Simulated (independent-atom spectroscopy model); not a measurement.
**Ti₅CuSb₃: calculated X-ray and electron spectroscopy data**

Density 7.038 g/cm³ (from a DFT-relaxed cell); formula mass 668 g/mol; mass fractions Ti 35.8 %, Cu 9.5 %, Sb 54.7 %.

**X-ray fluorescence.** Calculated with the Sherman equation for a thick sample under monochromatic light: primary fluorescence only, ideal detector. Only a fixed set of main lines is modelled (Kα, Kβ; from Sc Lℓ, Lη, Lα, Lβ1-4,6,15, Lγ1-3; from Gd Mα and Mβ, which are rough), and Siegbahn partners within 80 eV are merged at their weighted mean. Lines under 1 keV or 0.3 % are left out.

Conditions: 15 keV photons, incidence 60°, take-off 40° from the surface.

| energy (keV) | assignment | relative intensity | depth (μm) |
| --- | --- | --- | --- |
| 3.188 | Sb Lℓ | 0.59 | 1.8 |
| 3.604 | Sb Lα1,2 | 21.0 | 2.4 |
| 3.844 | Sb Lβ1 | 12.7 | 2.8 |
| 3.915 | Sb Lβ3,4 | 8.6 | 2.9 |
| 4.101 | Sb Lβ2,15 | 3.6 | 3.3 |
| 4.349 | Sb Lγ1 | 0.99 | 1.7 |
| 4.509 | Ti Kα1,2 | 36.8 | 1.4 |
| 4.600 | Sb Lγ2,3 | 0.89 | 1.5 |
| 4.932 | Ti Kβ1,3 | 5.2 | 1.6 |
| 8.041 | Cu Kα1,2 | 100.0 | 3.6 |
| 8.905 | Cu Kβ1,3 | 16.8 | 4.5 |

The depth is the 1/e sampling depth of each line in this geometry.

**X-ray optical constants.** With n = 1 − δ + iβ, δ and β are computed by summing Henke factors over the formula unit; they are rough near edges. The attenuation length counts photoabsorption alone, and no critical angle is given where β exceeds 0.3 δ.

```csv
hν (eV),δ,β,attenuation length (μm),critical angle (°)
91.84,6.102e-02,5.118e-02,0.0210,–
277,7.082e-03,2.186e-03,0.163,–
373,3.518e-03,1.076e-03,0.246,–
687,1.785e-03,1.329e-03,0.108,–
1486.7,5.388e-04,1.457e-04,0.456,1.88
1740,3.978e-04,8.495e-05,0.667,1.62
2750,1.577e-04,1.708e-05,2.10,1.02
4510.8,5.443e-05,8.967e-06,2.44,0.598
6403.8,3.056e-05,4.199e-06,3.67,0.448
```

The total electron density is 1.85 per Å³.

**Electron mean free paths.** Calculated: TPP-2M for λ, Dirac partial waves of free atoms for elastic scattering, and the effective attenuation length L = λ(1 − 0.738 ω), ω being the single-scattering albedo. The TPP-2M gap parameter is set to 0, which shortens the paths if the solid is an insulator. Both formulas are extrapolated above 2 keV.

TPP-2M valence count per formula unit: 46; free-electron plasmon energy 20.0 eV.

| energy (eV) | inelastic λ (nm) | elastic (nm) | transport (nm) | albedo | attenuation length (nm) |
| --- | --- | --- | --- | --- | --- |
| 100 | 0.496 | 0.298 | 0.622 | 0.444 | 0.334 |
| 169 | 0.602 | 0.342 | 0.882 | 0.406 | 0.422 |
| 200 | 0.655 | 0.357 | 0.985 | 0.399 | 0.462 |
| 300 | 0.825 | 0.421 | 1.34 | 0.380 | 0.593 |
| 700 | 1.46 | 0.648 | 3.15 | 0.317 | 1.12 |
| 1400 | 2.46 | 0.951 | 7.42 | 0.249 | 2.01 |
| 1570 | 2.69 | 1.02 | 8.62 | 0.238 | 2.22 |
| 2000 | 3.25 | 1.17 | 12.0 | 0.214 | 2.74 |

**Photoelectron survey.** Peak areas are calculated for a homogeneous solid (computed cross sections, dipole angular factors, TPP-2M paths, tabulated binding energies of the elements, no chemical shifts). The TPP-2M gap parameter is set to 0, which shortens the paths if the solid is an insulator. Listed are full shells bound by more than 14 eV, with kinetic energy above 150 eV and area above 1 % of the strongest (a doublet is listed only if both partners pass the cuts on binding and kinetic energy, and then whole if its stronger partner passes 1 %); Auger lines and the 2s levels of N, O and F are left out, and shallow levels are bands in real solids.

Conditions: photon energy 1486.7 eV, 54.7° between source and analyser.

```csv
binding energy (eV),assignment,relative intensity
32.1,Sb 4d5/2,15.7
32.6,Ti 3p,11.5
33.3,Sb 4d3/2,11.0
58.7,Ti 3s,6.6
75.1,Cu 3p3/2,4.5
77.3,Cu 3p1/2,2.4
95.6,Sb 4p,23.7
122.5,Cu 3s,2.6
153.2,Sb 4s,6.8
453.8,Ti 2p3/2,55.8
460.2,Ti 2p1/2,28.7
528.2,Sb 3d5/2,100.0
537.5,Sb 3d3/2,68.7
560.9,Ti 2s,33.1
766.4,Sb 3p3/2,49.9
812.7,Sb 3p1/2,23.1
932.7,Cu 2p3/2,23.2
940.0,Sb 3s,14.2
952.3,Cu 2p1/2,11.7
1096.7,Cu 2s,6.2
```
